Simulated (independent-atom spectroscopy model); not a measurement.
Simulated ion backscattering from a thin film (Rutherford cross sections with L'Ecuyer screening, mean atomic weights, no energy loss or resonances); ideal resolution, and atoms about as light as the ion give no peak. Conditions: 2.3 MeV ⁴He ions, scattering angle 165°.

Problem. Which composition gives this spectrum?

| energy (keV) | relative intensity |
| --- | --- |
| 1308 | 8.8 |
| 2054 | 100.0 |

In this model the signal per atom, relative to the largest, is 0.0585 for the peak at 1308, 1.00 for the peak at 2054.

A. La₃Si₂
B. La₂Si₃
C. LaSi₂
D. LaSi

Solution. B. Assignments: 1308 Si, 2054 La. Intensity over signal per atom gives Si 8.8/0.0585 ≈ 150, La 100.0/1.00 ≈ 100, in the ratio 3 : 2.
